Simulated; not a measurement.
A starting guess for GaP:

```xyz
4
Lattice="3.6918 0.0000 0.0000 -1.8459 3.1972 0.0000 0.0000 0.0000 5.1455" Properties=species:S:1:pos:R:3 pbc="T T T"
Ga     0.0000     0.0000     0.0000
Ga     0.0000     0.0000     2.5728
P      0.0000     2.1315     1.2864
P      1.8459     1.0657     3.8591
```

Question: What pressure does PBEsol in a plane-wave PAW code find here?

Answer: 13.8 GPa.

Question: Cell and atoms are relaxed under the start's symmetry. What changes?

Answer: The volume grows by 9.5 % and the energy changes by -196 meV/atom; space group P6_3/mmc. Structure at the end of this first relaxation, on a coarse k-mesh:
```xyz
4
Lattice="3.5578 0.0000 0.0000 -1.7789 3.0811 0.0000 0.0000 0.0000 6.0696" Properties=species:S:1:pos:R:3 pbc="T T T"
Ga     0.0000     0.0000     0.0000
Ga     0.0000     0.0000     3.0348
P      0.0000     2.0541     1.5174
P      1.7789     1.0270     4.5522
```

A made-up cell: these elements were put on the sites of a structure type; neither database checked (COD, Materials Project) lists it. It is not the phase usual at ambient conditions (space group No. 216). The PBEsol relaxation kept the symmetry of its start; whether a distortion lowers the energy is not shown. Scalar-relativistic: spin–orbit coupling is off unless named, which matters more the heavier the elements.

Potentials: the earlier of the program's two PAW sets. The files were generated under PBE; for other functionals the program regenerates the frozen cores, and for LDA and PBEsol the local potential too.
